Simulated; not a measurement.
In plane-wave PAW PBE, SnS in the rock salt structure (Fm-3m) relaxes to a = 5.845 Å. S has 6 nearest neighbours from 2.92 Å (octahedral); Sn has 6 nearest neighbours from 2.92 Å (octahedral). Against the elements it lies at -0.41 eV/atom, with no fitted shifts.

Electronic character: no gap, with almost no states at the Fermi level (zero-gap or semimetallic).

An equation-of-state fit gives a bulk modulus of 53.8 GPa.

The workflow started from an entry of the Crystallography Open Database (COD), which files this formula under 3 space groups. It is not the phase usual at ambient conditions (space group No. 62). The cell keeps a stress of up to 0.2 GPa. The PBE relaxation kept the symmetry of its start; whether a distortion lowers the energy is not shown. The references are the lowest solids computed at this level, not always the standard phases. Spin–orbit coupling is left out wherever it is not named.

Potentials: the later of the program's two PAW sets.
